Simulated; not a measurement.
An O vacancy in wurtzite ZnO, 95 atoms, charge 0

Method: DFT, PBEsol, PAW, plane waves.

Command:

```sh
dft run in.yaml --threads 11 --pin off --max-ram 154850MiB --runs-dir r --events-out ev --progress --plain --backend cuda --devices 0, --max-vram 75GiB
```

The input less its lattice and atoms (starting moments on atoms near the defect: 2 μB in all):

```yaml
crystal:
  symmetry: { detect: false }
kpoints:
  mp_grid: { grid: [1, 1, 1], shift: [0.25, 0.25, 0.25] }
hamiltonian:
  xc: pbesol
magnetization:
  spin_polarized: true
scf:
  occupations: { method: fermi_dirac, width: 0.01 }
relax:
  f_tol: 0.03
  max_steps: 80
  escape_saddle: false
  adjacent_minimum: "off"
output:
  forces: true
  eigenvalues: true
  populations: true
```

Start:

```xyz
95
Lattice="9.6898 0.0000 0.0000 0.0000 11.1888 0.0000 0.0000 0.0000 10.4290" Properties=species:S:1:pos:R:3 pbc="T T T"
Zn    1.6273    0.9778    2.6078
Zn    1.6250    0.9277    7.8097
Zn    0.0013    3.7321    2.6041
Zn    9.6844    3.7394    7.8145
Zn    4.8436    0.9581    2.5856
Zn    4.8496    0.9106    7.7967
Zn    3.2344    3.7246    2.6093
Zn    3.2066    3.7378    7.7984
Zn    1.6184    6.5469    2.6059
Zn    1.6054    6.5870    7.8334
Zn    0.0015    9.3226    2.5929
Zn    0.0179    9.3431    7.8273
Zn    8.0789    0.9325    2.6348
Zn    8.0386    0.9419    7.8303
Zn    6.4462    3.7208    2.5990
Zn    6.4753    3.7174    7.8031
Zn    4.8439    6.5120    2.5835
Zn    4.8474    6.5107    7.8122
Zn    3.2016    9.3125    2.5581
Zn    3.2130    9.3246    7.8051
Zn    8.1122    6.5358    2.5610
Zn    8.0758    6.4984    7.8319
Zn    6.4822    9.2940    2.6183
Zn    6.4710    9.3128    7.7912
Zn    9.6842    1.8404    5.2233
Zn    0.0101    1.8947    0.0144
Zn    3.2211    1.8817    5.2100
Zn    3.2585    1.8595    0.0013
Zn    1.5967    4.6560    5.2422
Zn    1.6083    4.6444   10.4123
Zn    9.6757    7.4153    5.1845
Zn    0.0248    7.4340   10.4139
Zn    6.4685    1.8664    5.1655
Zn    6.4524    1.8366   10.3918
Zn    4.8672    4.6625    5.2125
Zn    4.8774    4.6444    0.0316
Zn    3.2296    7.4961    5.2082
Zn    3.2241    7.4429    0.0316
Zn    1.6116   10.2994    5.2309
Zn    1.6178   10.2777   10.4137
Zn    8.0772    4.6739    5.1930
Zn    8.0611    4.6638   10.4185
Zn    6.5063    7.4262    5.2110
Zn    6.4518    7.4569   10.4111
Zn    4.8678   10.2595    5.2120
Zn    4.8071   10.2584    0.0011
Zn    8.0649   10.2475    5.1993
Zn    8.0957   10.2784    0.0065
O     9.6890    1.8443    1.9686
O     0.0026    1.8763    7.1599
O     3.2364    1.8778    1.9680
O     3.2436    1.8646    7.1841
O     1.6384    4.6676    1.9749
O     1.6362    4.6365    7.1946
O     0.0183    7.4861    1.9409
O     9.6652    7.4597    7.1697
O     6.4579    1.8340    1.9784
O     6.4148    1.8695    7.1984
O     4.8570    4.6123    1.9559
O     4.8361    4.6593    7.2255
O     3.1770    7.4323    1.9750
O     3.2194    7.4918    7.1881
O     1.5997   10.2734    1.9597
O     1.6363   10.2818    7.1889
O     8.0739    4.6589    1.9449
O     8.0530    4.6920    7.1704
O     6.4767    7.4361    1.9493
O     6.4505    7.4792    7.1733
O     4.8659   10.2680    1.9214
O     4.8212   10.2854    7.2413
O     8.0686   10.2620    1.9401
O     8.0772   10.2448    7.1871
O     1.5643    0.9455    4.5953
O     1.5966    0.9395    9.7978
O     9.6602    3.7011    4.5999
O     0.0042    3.7192    9.8229
O     4.8330    0.9574    4.5906
O     4.8550    0.9447    9.7970
O     3.2361    3.7292    4.5640
O     3.2450    3.7440    9.7601
O     1.6551    6.5322    4.5586
O     1.6185    6.5473    9.8214
O     0.0412    9.3297    4.5450
O     9.6720    9.3691    9.7658
O     8.0916    0.9075    4.5618
O     8.0551    0.9194    9.7686
O     6.4722    3.7201    4.5608
O     6.4664    3.7377    9.8059
O     4.8292    6.5427    9.7927
O     3.2455    9.3136    4.5581
O     3.2135    9.3133    9.7770
O     8.0849    6.5139    4.5506
O     8.0924    6.5037    9.7805
O     6.4966    9.3000    4.5846
O     6.4613    9.3082    9.7939
```

Steps:

```csv
step,energy less the first (eV),largest force component (eV/Å)
start,0.000,0.943
1,-0.611,0.550
2,-1.012,0.337
3,-1.042,0.037
4,-1.042,0.037
5,-1.045,0.007
```

End:

```xyz
95
Lattice="9.6898 0.0000 0.0000 0.0000 11.1888 0.0000 0.0000 0.0000 10.4290" Properties=species:S:1:pos:R:3 pbc="T T T"
Zn    1.6249    0.9292    2.6016
Zn    1.6233    0.9308    7.8051
Zn    0.0022    3.7250    2.5939
Zn    0.0011    3.7257    7.8115
Zn    4.8465    0.9360    2.5935
Zn    4.8460    0.9318    7.8108
Zn    3.2334    3.7439    2.6060
Zn    3.2511    3.7481    7.7957
Zn    1.6193    6.5255    2.6068
Zn    1.6317    6.5371    7.7955
Zn    0.0014    9.3250    2.5948
Zn    0.0010    9.3270    7.8093
Zn    8.0679    0.9303    2.6017
Zn    8.0685    0.9323    7.8054
Zn    6.4597    3.7446    2.6058
Zn    6.4399    3.7488    7.7963
Zn    4.8454    6.5258    2.8537
Zn    4.8466    6.5294    7.8309
Zn    3.2410    9.3159    2.6043
Zn    3.2344    9.2971    7.7983
Zn    8.0746    6.5241    2.6058
Zn    8.0613    6.5375    7.7986
Zn    6.4522    9.3161    2.6058
Zn    6.4586    9.2978    7.7990
Zn    0.0027    1.8463    5.1997
Zn    0.0003    1.8594   10.4200
Zn    3.2476    1.9009    5.2022
Zn    3.2324    1.8763   10.4144
Zn    1.6197    4.6679    5.2088
Zn    1.6197    4.6660   10.4094
Zn    9.6875    7.4578    5.2024
Zn    0.0013    7.4562   10.4108
Zn    6.4422    1.9037    5.2021
Zn    6.4577    1.8764   10.4144
Zn    4.8449    4.8883    5.1287
Zn    4.8447    4.6825    0.0352
Zn    3.3987    7.3497    5.1320
Zn    3.2429    7.4475    0.0368
Zn    1.6399   10.2270    5.2006
Zn    1.6232   10.2524   10.4139
Zn    8.0746    4.6655    5.2099
Zn    8.0712    4.6656   10.4095
Zn    6.2938    7.3516    5.1335
Zn    6.4457    7.4475    0.0390
Zn    4.8451   10.2503    5.2088
Zn    4.8448   10.2496   10.4084
Zn    8.0510   10.2320    5.2009
Zn    8.0663   10.2524   10.4146
O     0.0019    1.8546    1.9718
O     0.0013    1.8591    7.1781
O     3.2334    1.8806    1.9678
O     3.2352    1.8763    7.1797
O     1.6152    4.6637    1.9622
O     1.6155    4.6630    7.1848
O     0.0020    7.4540    1.9671
O     0.0014    7.4579    7.1808
O     6.4597    1.8812    1.9679
O     6.4562    1.8771    7.1796
O     4.8471    4.7173    2.0142
O     4.8455    4.6929    7.1157
O     3.2755    7.4308    2.0179
O     3.2510    7.4431    7.1180
O     1.6275   10.2486    1.9679
O     1.6238   10.2500    7.1791
O     8.0789    4.6624    1.9622
O     8.0759    4.6631    7.1861
O     6.4182    7.4293    2.0211
O     6.4421    7.4439    7.1203
O     4.8469   10.2588    1.9613
O     4.8458   10.2540    7.1858
O     8.0656   10.2493    1.9685
O     8.0683   10.2515    7.1798
O     1.6382    0.9238    4.5813
O     1.6203    0.9320    9.7869
O     0.0023    3.7273    4.5761
O     0.0003    3.7284    9.7910
O     4.8458    0.9273    4.5726
O     4.8449    0.9306    9.7900
O     3.2723    3.7824    4.5858
O     3.2464    3.7438    9.7813
O     1.6543    6.5439    4.5873
O     1.6284    6.5365    9.7819
O     9.6896    9.3269    4.5717
O     9.6895    9.3267    9.7892
O     8.0532    0.9296    4.5816
O     8.0695    0.9322    9.7871
O     6.4196    3.7854    4.5854
O     6.4433    3.7442    9.7827
O     4.8452    6.5296    9.7890
O     3.2542    9.2586    4.5831
O     3.2315    9.3015    9.7844
O     8.0368    6.5390    4.5852
O     8.0617    6.5375    9.7859
O     6.4373    9.2618    4.5839
O     6.4580    9.3012    9.7853
```

Self-consistency was reached.

Time: 12 s of wall time on one NVIDIA H100 with 11 processor threads, on a host shared with other runs; peak host memory 1.6 GiB.

Problem. How much energy did the relaxation gain, and which atom moved most?

Solution. 1.05 eV in 5 steps, from a start with small random displacements; atom 17 (Zn) moved 0.27 Å, the median atom 0.04 Å (drift of the whole cell removed).

The moment started at 2 μB and ended at 0.0 μB; no other spin state is shown. The program warned that the state may not be the lowest. The one k point has no symmetry partners, which can distort the end along one axis.
